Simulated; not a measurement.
Relaxed-ion elastic tensor of MgSe (rock salt, space group No. 225) in GPa (Voigt order), plane-wave PAW PBEsol; density 4.24 g/cm³, 20.23 Å³ per atom.

```
 127  33.9  33.9   0.0   0.0   0.0
33.9   127  33.9   0.0   0.0   0.0
33.9  33.9   127   0.0   0.0   0.0
 0.0   0.0   0.0  43.0   0.0   0.0
 0.0   0.0   0.0   0.0  43.0   0.0
 0.0   0.0   0.0   0.0   0.0  43.0
```

Is the crystal mechanically stable?

Yes: the smallest eigenvalue of C is 43.0 GPa.

Work out the Voigt, Reuss and Hill averages.

K_V = 64.8, K_R = 64.8, K_H = 64.8; G_V = 44.3, G_R = 44.3, G_H = 44.3 GPa.

Give Young's modulus, Poisson's ratio, Pugh's ratio and the universal anisotropy index.

E = 9KG/(3K + G) = 108 GPa; ν = 0.22; K/G = 1.46 (brittle by the Pugh limit of 1.75); A_U = 5G_V/G_R + K_V/K_R − 6 = 0.01.

Estimate the sound speeds and the Debye temperature.

v_l = √((K + 4G/3)/ρ) = 5410 m/s, v_t = √(G/ρ) = 3230 m/s, mean 3580 m/s; Θ = (h/k)(3n/4πV)^(1/3) v_m = 391 K.

Give the Zener ratio and Young's modulus along [100], [110] and [111].

A = 2C44/(C11 − C12) = 0.93; 1/E = S11 − 2(S11 − S12 − S44/2)Γ with Γ = 0, 1/4, 1/3 gives 112, 107, 106 GPa.

Solve the Christoffel equation for the three sound speeds along [100], [110], [111].

Eigenvalues of C_ijkl n_j n_l equal ρv². In km/s, slowest first: [100] 3.18, 3.18, 5.47; [110] 3.18, 3.31, 5.39; [111] 3.27, 3.27, 5.37.

Space group Fm-3m (rock salt). The PBEsol relaxation kept the symmetry of its start; phonons on a q-mesh show no instability. The volume moved by -30 % from the start of the relaxation.

Potentials: the later of the program's two PAW sets.
